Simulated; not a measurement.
# Two states of MnCl2

```
Mn Cl
1.0
     6.03085    0.00000    0.00000
     0.00000    6.03085    0.00000
     0.00000    0.00000    3.96439
Mn Cl
2 4
Direct
  0.00000 0.00000 0.00000
  0.50000 0.50000 0.50000
  0.30400 0.30400 0.00000
  0.69600 0.69600 0.00000
  0.80400 0.19600 0.50000
  0.19600 0.80400 0.50000
```

Single point with r2SCAN. Cutoff 500 eV, PAW datasets, 4×4×6 Γ-centred k mesh, fermi-dirac filling (width 0.1 eV).

State A: Mn1 up, Mn2 down (collinear spin). State B: Mn1 up, Mn2 up (collinear spin).

Q: Compare the two self-consistent states.

A: State A is lower by 11.9 meV an atom at zero smearing.

```tsv
state	free energy (meV/atom)	largest moment in a small sphere (μB)	net moment (μB/cell)	gap on mesh (eV)	pressure (GPa)	largest force (eV/Å)
A	0.0	4.50	0.00	3.31	-3.3	0.02
B	11.9	4.53	10.00	2.82	-2.8	0.04
```

Origin: a known structure type with other elements, at an estimated volume, so it need not be a known compound.

Time and hardware: of two timed runs behind this (inputs of 6 atoms), the shorter needed 65 s of wall time and the longer 86 s, on one thread (processor not recorded). The program was a development build.
